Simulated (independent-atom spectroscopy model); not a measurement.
## Ion backscattering of DyCoO₃

Material: DyCoO₃, density 8.779 g/cm³ (from a DFT-relaxed cell). Calculated for a thin film: kinematic factor at the mean atomic weight, Rutherford cross section in the laboratory frame with L'Ecuyer screening, area = atoms × cross section. Energy loss, isotope splitting and nuclear resonances are left out, resolution is ideal, and atoms about as light as the ion give no peak.

Conditions: 2 MeV ⁴He ions, scattering angle 150°.

| energy (keV) | assignment | relative intensity | kinematic factor | cross section (b/sr) |
| --- | --- | --- | --- | --- |
| 770 | O | 4.0 | 0.3848 | 0.0850 |
| 1552 | Co | 16.8 | 0.7758 | 1.07 |
| 1824 | Dy | 100.0 | 0.9122 | 6.39 |
